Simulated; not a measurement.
A run. Input:

Input:
```yaml
crystal:
  lattice:
    - [5.3725721711, 1.8790518919, 0.0]
    - [-5.3725721711, 1.8790518919, 0.0]
    - [-4.25691989, 0.0, 7.085334522]
  atoms:
    - { symbol: W, position: [0.1327910505, 0.8672089495, 0.1725816245] }
    - { symbol: W, position: [0.8672089495, 0.1327910505, 0.8274183755] }
    - { symbol: Bi, position: [0.8401719428, 0.1598280572, 0.4470562082] }
    - { symbol: Bi, position: [0.1598280572, 0.8401719428, 0.5529437918] }
    - { symbol: Bi, position: [0.5956496516, 0.4043503484, 0.8795133353] }
    - { symbol: Bi, position: [0.4043503484, 0.5956496516, 0.1204866647] }
kpoints:
  mp_grid: { grid: [12, 12, 6] }
basis: { xc_grid: 2 }
hamiltonian:
  xc: pbesol
  pseudopotentials: { paw: { folder: ./paw }, kind: paw }
scf:
  occupations: { method: gaussian, width: 0.1 }
relax:
  f_tol: 0.002
  max_steps: 60
  cell: { stress_tol: 0.008 }
output: { eigenvalues: true }
```

Output (shortened):

```
Pseudopotential: W, paw, valence charge 14
Pseudopotential: Bi, paw, valence charge 15
Functional definition: PBEsol
Crystal: 6 atoms, lattice volume = 143.058 Å³
Basis set: ecut = 420 eV, 2803 PW (Γ), exchange–correlation on 80×80×120 points (8 copies of the dense FFT grid, shifted against one another)
Bands: 53, of which v1, the nominal top of the filled ones, is band 44 counted from 1 (43 counted from 0)
Symmetry: 4 space group operations
Space group: C2/m (ITA 12), of the structure as read, at distance tolerance 5.2e-5 Å
k-points: 242 of 864
SCF 1 converged in 9 iterations: F = -69489.469350 eV  dr2 = 1.17e-8
relax step   1: F+E_penalty+E_count = -69489.46935025 eV  Δ(F+E_penalty+E_count) = +0.000e0 eV  max|allowed force component| = 8.220e-3 eV/Å  Δτ_max = 0.0000 Å  P = -0.010 GPa  Ω = 143.058 Å³  (9 SCF iters, dr2 threshold 1.00e-7 eV, accepted)
Crystal: 6 atoms, lattice volume = 142.886 Å³
Basis set: ecut = 420 eV, 2799 PW (Γ), exchange–correlation on 80×80×120 points (8 copies of the dense FFT grid, shifted against one another)
SCF 2 converged in 6 iterations: F = -69489.469453 eV  dr2 = 7.25e-10
relax step   2: F+E_penalty+E_count = -69489.46945337 eV  Δ(F+E_penalty+E_count) = -1.031e-4 eV  max|allowed force component| = 1.751e-2 eV/Å  Δτ_max = 0.0055 Å  P = +0.002 GPa  Ω = 142.886 Å³  energy of the carried Pulay correction = +2.592e-5 eV  (6 SCF …
Crystal: 6 atoms, lattice volume = 142.960 Å³
SCF 3 converged in 6 iterations: F = -69489.469532 eV  dr2 = 1.67e-10
relax step   3: F+E_penalty+E_count = -69489.46953248 eV  Δ(F+E_penalty+E_count) = -7.911e-5 eV  max|allowed force component| = 3.581e-3 eV/Å  Δτ_max = 0.0032 Å  P = -0.003 GPa  Ω = 142.960 Å³  energy of the carried Pulay correction = +1.473e-5 eV  (6 SCF …
Crystal: 6 atoms, lattice volume = 142.971 Å³
SCF 4 converged in 6 iterations: F = -69489.469537 eV  dr2 = 5.07e-11
relax step   4: F+E_penalty+E_count = -69489.46953668 eV  Δ(F+E_penalty+E_count) = -4.195e-6 eV  max|allowed force component| = 4.671e-3 eV/Å  Δτ_max = 0.0006 Å  P = -0.011 GPa  Ω = 142.971 Å³  energy of the carried Pulay correction = +1.314e-5 eV  (6 SCF …
Crystal: 6 atoms, lattice volume = 142.952 Å³
SCF 5 converged in 6 iterations: F = -69489.469545 eV  dr2 = 4.33e-11
relax step   5: F+E_penalty+E_count = -69489.46954462 eV  Δ(F+E_penalty+E_count) = -7.948e-6 eV  max|allowed force component| = 1.164e-3 eV/Å  Δτ_max = 0.0005 Å  P = +0.005 GPa  Ω = 142.952 Å³  energy of the carried Pulay correction = +1.600e-5 eV  (6 SCF …
Crystal: 6 atoms, lattice volume = 142.966 Å³
SCF 6 converged in 6 iterations: F = -69489.469543 eV  dr2 = 2.10e-11
relax step   6: F+E_penalty+E_count = -69489.46954307 eV  Δ(F+E_penalty+E_count) = +1.555e-6 eV  max|allowed force component| = 1.350e-3 eV/Å  Δτ_max = 0.0005 Å  P = -0.010 GPa  Ω = 142.966 Å³  energy of the carried Pulay correction = +1.385e-5 eV  (6 SCF …
Crystal: 6 atoms, lattice volume = 142.952 Å³
SCF 7 converged in 8 iterations: F = -69489.469546 eV  dr2 = 1.40e-14
relax step   7: F+E_penalty+E_count = -69489.46954597 eV  Δ(F+E_penalty+E_count) = -2.905e-6 eV  max|allowed force component| = 3.130e-4 eV/Å  Δτ_max = 0.0002 Å  P = +0.000 GPa  Ω = 142.952 Å³  energy of the carried Pulay correction = +1.599e-5 eV  (8 SCF …
Crystal: 6 atoms, lattice volume = 142.952 Å³
SCF 8 converged in 9 iterations: F = -69489.469526 eV  dr2 = 9.40e-18
relax step   8: F+E_penalty+E_count = -69489.46952634 eV  Δ(F+E_penalty+E_count) = +1.964e-5 eV  max|allowed force component| = 3.155e-4 eV/Å  Δτ_max = 0.0000 Å  P = +0.000 GPa  Ω = 142.952 Å³  stress off target by 5.32e-4 GPa  SCF on the basis re-selected at …
SCF converged after 9 iterations
Stability not checked: this state was not tested for a lower state beside it, because too few of the mixer's solves of this state at the end of the SCF gave a …
Free energy (F): -69489.469526 eV
Harris-Foulkes:  -69489.469526 eV  (|F-HF|=1.46e-11)
Internal energy: -69489.450758 eV  (E = F + TS)
E sigma→0 (E₀):  -69489.460142 eV
Entropy (-TS):   -0.018769 eV (-3.128 meV/atom)
Fermi energy:    15.448297 eV
--- Per-component energies (eV) ---
  E_band       = -469.214516
  E_kinetic    = 1870.977371
  E_local      = -6081.067325  (includes V_loc(G=0)·N_el)
  E_nonlocal   = 1599.219025
  E_hartree    = 2323.105748
  E_xc         = -1131.825168
  E_vxc        = -984.837193  (∫ρ·V_xc dr)
  E_paw        = -58946.690355  (= ΣΔE_a)
  E_vpaw       = -1519.719024  (= ΣTr[D̂ρ^β])
  E_aug_tail   = 0.001135  (compensation charges beyond the density's cutoff)
  E_ewald      = -9123.974081
  E_core_change = 0.802893  (= ΣΔE_core)
  E_smearing   = -0.018769  (= −TS)
  E_closure    =  0.000000  (closes the sum)
  Σ components = -69489.469526   (vs F -69489.469526, Δ=0.00e0)
--- Forces (eV/Å), atoms counted from 1 ---
  atom   1  W      0.00031554     0.00000000     0.00003963
  atom   2  W     -0.00031554     0.00000000    -0.00003963
  atom   3  Bi    -0.00010377     0.00000000    -0.00001414
  atom   4  Bi     0.00010377     0.00000000     0.00001414
  atom   5  Bi    -0.00009871     0.00000000     0.00000257
  atom   6  Bi     0.00009871     0.00000000    -0.00000257
  max |Σ_I F_I| component: 0.00e0 eV/Å
--- Stress (GPa, compression-positive) ---
        0.000532       0.000000      -0.000009
        0.000000       0.000171       0.000000
       -0.000009       0.000000      -0.000135
  P = ⅓ Tr σ = 0.0002 GPa (0.002 kbar)
--- Band table (eV; the first three rows and the last of 242) ---
  k-point 0: bands = ["-58.7030", "-58.6823", "-23.0598", "-22.9515", "-22.9514", "-22.9128", "-22.9036", "-22.7081", "-7.5145", "-7.4973", "-7.4801", "-7.4067", "-7.4038", "-7.4026", "-7.3939", "-7.3775", "-7.3775", "-7.3644", "-7.3528", "-7.3488", …
  k-point 1: bands = ["-58.7030", "-58.6823", "-23.0597", "-22.9515", "-22.9513", "-22.9128", "-22.9036", "-22.7083", "-7.5151", "-7.4974", "-7.4795", "-7.4093", "-7.4055", "-7.4001", "-7.3894", "-7.3807", "-7.3765", "-7.3636", "-7.3565", "-7.3482", …
  k-point 2: bands = ["-58.7030", "-58.6823", "-23.0595", "-22.9515", "-22.9512", "-22.9129", "-22.9035", "-22.7087", "-7.5161", "-7.4976", "-7.4783", "-7.4128", "-7.4051", "-7.3983", "-7.3863", "-7.3807", "-7.3767", "-7.3645", "-7.3563", "-7.3449", …
  k-point 241: bands = ["-58.7030", "-58.6823", "-23.0605", "-22.9528", "-22.9514", "-22.9127", "-22.9035", "-22.7081", "-7.5859", "-7.5741", "-7.4673", "-7.4352", "-7.4201", "-7.4158", "-7.3890", "-7.3684", "-7.3656", "-7.3580", "-7.3488", "-7.3318", …
--- Relaxed structure (7 steps of the walk, 7 accepted, 1 SCFs on fresh bases) ---
  F+E_penalty+E_count = -69489.46952634 eV   max|allowed force component| = 3.155e-4 eV/Å   (the final SCF, on the basis selected at the relaxed cell)
  cell:  # Å, volume = 142.9519 Å³
    - [5.374257341017223, 1.8746719877792513, 0.004290157273644232]
    - [-5.374257341017223, 1.8746719877792513, -0.004290157273644233]
    - [-4.25259727406158, -4.768750221764647e-18, 7.091015796960922]
  atoms:
    - { symbol: W, position: [0.13282078958911442, 0.8671792104108856, 0.17265704388306075] }
    - { symbol: W, position: [0.8671792104108854, 0.13282078958911459, 0.8273429561169391] }
    - { symbol: Bi, position: [0.8402235259364167, 0.15977647406358333, 0.4470482241580412] }
    - { symbol: Bi, position: [0.1597764740635832, 0.8402235259364169, 0.5529517758419589] }
    - { symbol: Bi, position: [0.595660066874658, 0.40433993312534205, 0.8793403025881595] }
    - { symbol: Bi, position: [0.4043399331253419, 0.5956600668746581, 0.12065969741184031] }
```

Cost: about 12 core-minutes (a rough figure) on shared cores.

The start of the workflow was typed in or built on a structure type; neither database checked (COD, Materials Project) lists it. Whether it is the stable phase at ambient conditions was not checked. The PBEsol relaxation kept the symmetry of its start; its stability against distortions is not shown here. The run is not spin-polarised. Its formation energy is positive at this level, so the cell may be metastable or incomplete. Spin–orbit coupling is left out wherever it is not named.

Potentials: the earlier of the program's two PAW sets. The files were generated under PBE; for other functionals the program regenerates the frozen cores, and for LDA and PBEsol the local potential too.

The program is a plane-wave DFT code.
